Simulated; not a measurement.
InAs:
Space group P6₃mc (No. 186); a = b = 4.366 Å, c = 7.171 Å, α = β = 90.00°, γ = 120.00°

```json
[
 {"atom": "In", "site": "2b", "symmetry": "3m.", "x": "0.3333", "y": "0.6667", "z": "0.0004"},
 {"atom": "As", "site": "2b", "symmetry": "3m.", "x": "0.3333", "y": "0.6667", "z": "0.3751"}
]
```

Relaxed with PBE.

Problem. Which orbitals make up the states near the Fermi level in DFT-PBE with PAW potentials?

Solution. Within 0.5 eV of the Fermi level: As 4p 85 %, In 5p 13 %. Projections are on Löwdin-orthogonalised atomic valence shells; empty p or d shells of many metals are not among them.

Problem. Tabulate the density of states.

Solution. States/eV per cell of 4 atoms, in 0.25 eV bins, energy from the Fermi level.

```tsv
E (eV)	total	As 4p	In 5p	In 5s
-7.85	0.00	0.00	0.00	0.00
-7.60	0.00	0.00	0.00	0.00
-7.35	0.00	0.00	0.00	0.00
-7.10	0.00	0.00	0.00	0.00
-6.85	0.00	0.00	0.00	0.00
-6.60	0.00	0.00	0.00	0.00
-6.35	0.00	0.00	0.00	0.00
-6.10	0.00	0.00	0.00	0.00
-5.85	0.00	0.00	0.00	0.00
-5.60	2.91	1.29	0.12	1.46
-5.35	3.84	1.70	0.20	1.80
-5.10	2.31	1.02	0.13	1.01
-4.85	1.83	0.81	0.10	0.76
-4.60	1.17	0.52	0.07	0.46
-4.35	0.88	0.39	0.05	0.33
-4.10	0.70	0.31	0.04	0.25
-3.85	0.48	0.21	0.02	0.17
-3.60	0.44	0.20	0.02	0.15
-3.35	0.85	0.43	0.21	0.13
-3.10	2.29	1.28	0.79	0.14
-2.85	1.87	1.06	0.61	0.12
-2.60	2.34	1.39	0.77	0.11
-2.35	2.69	1.66	0.85	0.11
-2.10	3.35	2.17	1.01	0.10
-1.85	3.44	2.30	0.99	0.08
-1.60	4.05	2.81	1.09	0.08
-1.35	4.87	3.53	1.21	0.06
-1.10	3.31	2.47	0.74	0.03
-0.85	2.07	1.61	0.41	0.01
-0.60	1.31	1.06	0.22	0.00
-0.35	0.78	0.66	0.10	0.00
-0.10	0.23	0.20	0.02	0.00
0.15	0.00	0.00	0.00	0.00
0.40	0.02	0.01	0.00	0.00
0.65	0.05	0.02	0.01	0.01
0.90	0.13	0.05	0.02	0.04
1.15	0.42	0.11	0.11	0.12
1.40	1.37	0.32	0.43	0.37
1.65	2.51	0.62	0.78	0.67
1.90	3.49	0.89	1.09	0.91
2.15	3.01	0.84	0.89	0.79
2.40	1.87	0.58	0.51	0.50
2.65	1.40	0.46	0.38	0.35
2.90	0.92	0.31	0.27	0.20
3.15	0.98	0.33	0.31	0.19
3.40	2.98	0.70	1.46	0.34
3.65	4.53	1.12	2.22	0.43
3.90	2.60	0.63	1.33	0.22
4.15	3.76	0.88	2.05	0.27
4.40	2.23	0.47	1.29	0.12
4.65	3.41	0.68	1.94	0.14
```

Space group P6_3mc (wurtzite). The workflow started from a Materials Project entry (that database holds measured and hypothetical structures alike); the Crystallography Open Database copy checked does not list it. It is not the phase usual at ambient conditions (space group No. 216). Symmetry was held in the PBE relaxation; whether a distortion lowers the energy is not shown. Scalar-relativistic: spin–orbit coupling is off unless named, which matters more the heavier the elements.

Potentials: the later of the program's two PAW sets.
